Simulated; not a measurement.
# How far is this Zn₃SnO from the hull?

Theory: DFT PBE, scalar-relativistic, plane waves, PAW. All cells share a 420 eV cutoff and Γ-centred k meshes spaced about 0.3 Å⁻¹ or finer (0.25 for metals, 2π included). No spin polarisation.

The zero of energy is the elements' standard structures at the same level (O₂ as a molecule); no fitted shifts are applied. The references include grey tin.

All energies are static (0 K, no zero-point motion).

The competitors are the elements and 14 reference phases of this chemical system (from databases or known types, among them Sn2O, Sn3O, Sn3O4, SnO, SnO2, Zn2Sn, Zn2SnO4, Zn3Sn), relaxed at the same level; other known phases may be missing.

The candidate was reached from: RbSnF3 type (P1), changed on relaxing.

```cif
data_structure
_symmetry_space_group_name_H-M 'Pm'
_symmetry_Int_Tables_number 6
_cell_length_a 4.8879
_cell_length_b 3.2019
_cell_length_c 5.6053
_cell_angle_alpha 90.000
_cell_angle_beta 93.276
_cell_angle_gamma 90.000
_cell_volume 87.59
loop_
_atom_site_label
_atom_site_type_symbol
_atom_site_symmetry_multiplicity
_atom_site_Wyckoff_symbol
_atom_site_fract_x
_atom_site_fract_y
_atom_site_fract_z
_atom_site_occupancy
Zn1 Zn 1 b 0.30464 0.50000 0.51311 1
Zn2 Zn 1 a 0.62193 0.00000 0.94050 1
Zn3 Zn 1 a 0.89097 0.00000 0.40575 1
Sn1 Sn 1 b 0.11862 0.50000 0.00545 1
O1 O 1 a 0.55384 0.00000 0.57519 1
```

The lowest competing mixture at this composition:

```csv
phase,space group,source,share of atoms,ΔE_f (eV/atom)
Zn,-,element,0.4000,-0.0039
Sn,-,element,0.2000,0.000
ZnO,P6_3mc (No. 186),COD,0.4000,-1.424
```

The lowest database cell of Zn (-0.0039) lies slightly below the reference, hence the non-zero entry.

Task: What are the hull's energy here, the candidate's formation energy and its margin?

Result: The hull lies at -0.571 eV/atom, the weighted sum of the last column. The candidate has -0.368 eV/atom, which is 0.20 eV/atom above it. The candidate matches no cell in the subsets of the Crystallography Open Database and the Materials Project at hand. A phase this far over the hull is unlikely to be made.
